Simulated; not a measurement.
Na3Cd: what symmetry allows forces and stress to be

```yaml
crystal:
  lattice:
    - [-0.03101, 3.96795, 3.85167]
    - [3.82066, 0.00000, 3.82066]
    - [3.88469, 4.00098, -0.06404]
  atoms:
    - { symbol: Na, position: [0.19009, 0.24389, 0.32214] }
    - { symbol: Na, position: [0.75768, 0.76210, 0.71812] }
    - { symbol: Na, position: [0.48775, 0.51452, 0.48321] }
    - { symbol: Cd, position: [0.06448, 0.97949, 0.97653] }
```

Level of theory: DFT PBE, scalar-relativistic, plane waves, PAW.

Cutoff 420 eV; k points 8×8×8 on the computed 4-atom cell (Γ-centred); Gaussian smearing, width 0.10 eV; no spin polarisation.

This distorted cell has space group Cm, with 2 operations.

Question: Without a calculation: in which directions can each atom feel a force?

Answer: A force must be left unchanged by every operation that keeps its atom in place, so it lies in the space that those operations leave fixed. Atoms that the group maps onto each other feel forces of one size.
```tsv
atom	site symmetry	operations at the site	equivalent to atom	allowed force (Cartesian)
Na1	m	2	1	in the plane normal to (0.71, 0.00, 0.71)
Na2	m	2	2	in the plane normal to (0.71, 0.00, 0.71)
Na3	m	2	3	in the plane normal to (0.71, 0.00, 0.71)
Cd4	m	2	4	in the plane normal to (0.71, 0.00, 0.71)
```

That leaves 8 independent force components of 12, tied by 2 conditions that the forces sum to zero, so 6 remain. A relaxation in this cell that keeps the symmetry moves the atoms in these directions alone.

Question: And the stress tensor?

Answer: It must be invariant under the point group, which leaves 4 independent components: xx = zz. Further linear relations between components hold in this frame.

Question: Do the computed values obey this?

Answer: Yes. Forces (eV/Å):
```
Na1 -0.340 -0.171  0.340
Na2  0.041  0.154 -0.041
Na3  0.050  0.021 -0.050
Cd4  0.249 -0.005 -0.249
```

Stress (GPa, compression positive, xx yy zz yz xz xy): 0.63 0.80 0.63 0.29 -0.09 -0.29. The program imposes the same operations on density, forces and stress, so this confirms the analysis and is no independent test of the calculation.

Cost: the PBE single point behind this (4 atoms in its input) took 20 s of wall time on one thread (processor not recorded). Command: `dft run input.yaml --threads 1 --pin off --max-ram 1331MiB --backend cpu --events-out ev --progress --plain --runs-dir out`. The program was a development build.
